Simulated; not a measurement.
BN (wurtzite, P6_3mc) at seven volumes, plane-wave PAW r²SCAN, shape and atoms relaxed at each. One row is withheld.

| V (Å³/atom) | P (GPa) | gap on the k-mesh (eV) |
|---|---|---|
| 5.361 | 43.74 | 5.55 |
| 5.538 | 27.06 | 5.62 |
| 5.715 | ? | ? |
| 5.891 | 0.01 | 5.74 |
| 6.068 | -10.93 | 5.80 |
| 6.245 | -20.44 | 5.84 |
| 6.422 | -28.71 | 5.89 |

**Question.** Fit the shown pressures and predict the withheld one.

**Answer.** Third-order Birch–Murnaghan: P = (3/2)B₀(x^(7/2) − x^(5/2))[1 + (3/4)(B′ − 4)(x − 1)] with x = (V₀/V)^(2/3). Least squares on the six rows gives V₀ = 5.891 Å³/atom, B₀ = 390.2 GPa, B′ = 3.67. At V = 5.715, x = 1.0204 and P = 12.51 GPa. The run itself gave 12.59 GPa.

**Question.** Do the same for the gap.

**Answer.** A parabola in y = ln(V/V₀) gives E_g = 5.74 + (1.9)y + (-2)y² eV; at y = -0.0303 that is 5.68 eV. The run gave 5.69 eV.

The cell was relaxed with r²SCAN under the symmetry of its start.

Potentials: the earlier of the program's two PAW sets. The files were generated under PBE; for other functionals the program regenerates the frozen cores, and for LDA and PBEsol the local potential too.
